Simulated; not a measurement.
Property card for Co$_{2}$C

Co2C:
```cif
data_CCo2
_chemical_formula_sum 'C1 Co2'
_space_group_name_H-M_alt 'P-3m1'
_space_group_IT_number 164
_space_group_name_Hall '-P 3 2"'
_cell_length_a 2.74207
_cell_length_b 2.74207
_cell_length_c 4.12763
_cell_angle_alpha 90.000
_cell_angle_beta 90.000
_cell_angle_gamma 120.000
loop_
_atom_site_label
_atom_site_type_symbol
_atom_site_symmetry_multiplicity
_atom_site_Wyckoff_symbol
_atom_site_fract_x
_atom_site_fract_y
_atom_site_fract_z
_atom_site_occupancy
C1 C 1 a 0.00000 0.00000 0.00000 1
Co1 Co 2 d 0.33333 0.66667 0.24329 1
```

Space group P-3m1 (No. 164); conventional cell a = b = 2.742 Å, c = 4.128 Å, α = β = 90.00°, γ = 120.00°.

Method: the unnamed program at the PBEsol level (PAW). Geometry: relaxed at this level of theory. Other levels are named where they apply.

**Cell and energy**

```json
{
  "volume_per_atom": "8.96 Å³",
  "density": "8.02 g/cm³",
  "Formation energy from the elements (no fitted shifts)": "20 kJ/mol of atoms"
}
```

**Electronic structure**

```json
{
 "electronic_character": "metallic (no gap)",
 "Density of states at the Fermi level": "0.92 states/eV per atom (mean over ±0.08 eV)"
}
```

**Magnetism**

```json
{
 "magnetic_order": "non-magnetic (starting moments vanished)"
}
```

**Mechanics**

```json
{
  "Bulk modulus (Birch–Murnaghan fit)": "210 GPa",
  "Pressure derivative B′": "4.7"
}
```

**Phonons**

```json
{
 "highest_zone_centre_frequency": "589 cm⁻¹",
 "zone_centre_stability": "no imaginary mode at Γ"
}
```

The cell is a constructed one: a structure type filled with these elements; neither database checked (COD, Materials Project) lists it. COD files the formula under space group No. 58. Its standing as an ambient phase is unchecked. The cell was relaxed with PBEsol under the symmetry of its start. The workflow began spin-polarised and lost its moments. As this level gives no gap, phonon frequencies hold no LO–TO term and depend on the k-mesh and smearing (Fermi–Dirac, 0.1 eV here). The references are the lowest solids computed at this level, not always the standard phases.

Potentials: the earlier of the program's two PAW sets. The files were generated under PBE; for other functionals the program regenerates the frozen cores, and for LDA and PBEsol the local potential too.
